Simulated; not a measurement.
A starting guess for Cs₂AgBiBr₆:

```
CELL_PARAMETERS angstrom
      0.00000     5.62500     5.62500
      5.62500     0.00000     5.62500
      5.62500     5.62500     0.00000
ATOMIC_POSITIONS crystal
  Cs 0.25000 0.25000 0.25000
  Cs 0.75000 0.75000 0.75000
  Ag 0.50000 0.50000 0.50000
  Bi 0.00000 0.00000 0.00000
  Br 0.74910 0.25090 0.25090
  Br 0.25090 0.74910 0.74910
  Br 0.25090 0.74910 0.25090
  Br 0.74910 0.25090 0.74910
  Br 0.25090 0.25090 0.74910
  Br 0.74910 0.74910 0.25090
```

### Question
What pressure and largest force component does the unnamed program at the r²SCAN level (PAW) find here?

### Answer
0.8 GPa and 0.18 eV/Å.

### Question
Cell and atoms are relaxed under the start's symmetry. What changes?

### Answer
The volume grows by 2.5 % and the energy changes by -3 meV/atom; space group Fm-3m. Structure at the end of this first relaxation, on a coarse k-mesh:
```
CELL_PARAMETERS angstrom
      0.00000     5.67066     5.67066
      5.67066     0.00000     5.67066
      5.67066     5.67066     0.00000
ATOMIC_POSITIONS crystal
  Cs 0.25000 0.25000 0.25000
  Cs 0.75000 0.75000 0.75000
  Ag 0.50000 0.50000 0.50000
  Bi 0.00000 0.00000 0.00000
  Br 0.74812 0.25188 0.25188
  Br 0.25188 0.74812 0.74812
  Br 0.25188 0.74812 0.25188
  Br 0.74812 0.25188 0.74812
  Br 0.25188 0.25188 0.74812
  Br 0.74812 0.74812 0.25188
```

The r²SCAN relaxation kept the symmetry of its start. No spin polarisation was allowed. Scalar-relativistic: spin–orbit coupling is off unless named, which matters more the heavier the elements.

Potentials: the later of the program's two PAW sets.
